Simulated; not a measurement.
LiCl (rock salt, space group No. 225) at seven volumes, DFT-PBEsol with PAW potentials, scaled uniformly. One row is withheld.

| V (Å³/atom) | P (GPa) | gap on the k-mesh (eV) |
|---|---|---|
| 14.778 | 4.05 | 6.71 |
| 15.265 | 2.48 | 6.68 |
| 15.753 | ? | ? |
| 16.240 | 0.00 | 6.35 |
| 16.727 | -0.97 | 6.18 |
| 17.214 | -1.80 | 6.02 |
| 17.701 | -2.50 | 5.87 |

Task: Fit the shown pressures and predict the withheld one.

Result: Third-order Birch–Murnaghan: P = (3/2)B₀(x^(7/2) − x^(5/2))[1 + (3/4)(B′ − 4)(x − 1)] with x = (V₀/V)^(2/3). Least squares on the six rows gives V₀ = 16.240 Å³/atom, B₀ = 34.99 GPa, B′ = 4.33. At V = 15.753, x = 1.0205 and P = 1.14 GPa. The run itself gave 1.14 GPa.

Task: Do the same for the gap.

Result: A parabola in y = ln(V/V₀) gives E_g = 6.36 + (-5.0)y + (-10)y² eV; at y = -0.0304 that is 6.50 eV. The run gave 6.54 eV, so one smooth curve does not hold; the edges may move to other bands or points.

Space group Fm-3m (rock salt). Symmetry was held in the PBEsol relaxation.

Potentials: the earlier of the program's two PAW sets. The files were generated under PBE; for other functionals the program regenerates the frozen cores, and for LDA and PBEsol the local potential too.
